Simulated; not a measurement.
ZnCl$_{2}$:
```cif
data_Cl8Zn4
_chemical_formula_sum 'Cl8 Zn4'
_space_group_name_H-M_alt 'I-42d'
_space_group_IT_number 122
_space_group_name_Hall 'I -4 2bw'
_cell_length_a 5.90673
_cell_length_b 5.90673
_cell_length_c 10.02926
_cell_angle_alpha 90.000
_cell_angle_beta 90.000
_cell_angle_gamma 90.000
loop_
_atom_site_label
_atom_site_type_symbol
_atom_site_symmetry_multiplicity
_atom_site_Wyckoff_symbol
_atom_site_fract_x
_atom_site_fract_y
_atom_site_fract_z
_atom_site_occupancy
Cl1 Cl 8 d 0.20996 0.25000 0.12500 1
Zn1 Zn 4 a 0.00000 0.00000 0.00000 1
```
(The calculation used a cell of 6 atoms; values per cell refer to that cell.)

Relaxed at zero pressure with the unnamed program at the PBE level (PAW).

### Question
The volume is lowered by 9 % and shape and atoms relax at that volume. What pressure results, and how do the axes share the change?

### Answer
0.7 GPa; a -5.3 %, b -5.3 %, c 1.5 %; the energy rises by 5 meV/atom.

### Question
The gap sampled on the k-mesh is 4.10 eV before. And after?

### Answer
4.06 eV.

### Question
Give the new structure.

### Answer

Space group I-42d (No. 122); a = 5.5915 Å, b = 5.5915 Å, c = 10.1845 Å, α = 90.00°, β = 90.00°, γ = 90.00°

```json
[
 {"atom": "Cl", "site": "8d", "symmetry": ".2.", "x": "0.2319", "y": "0.2500", "z": "0.1250"},
 {"atom": "Zn", "site": "4a", "symmetry": "-4..", "x": "0.0000", "y": "0.0000", "z": "0.0000"}
]
```

The phase is kept; no other phase was compared at this pressure.

The axis ratio of the starting cell at zero pressure, c/a = 1.70, departs by over 6 % from that of the usual cell of this phase: another minimum, or an error of the functional. Symmetry was held in the PBE relaxation; its stability against distortions is not shown here. The volume of the starting cell lies over 15 % above that of the usual cell of this phase: another minimum, or an error of the functional.

Potentials: the later of the program's two PAW sets.
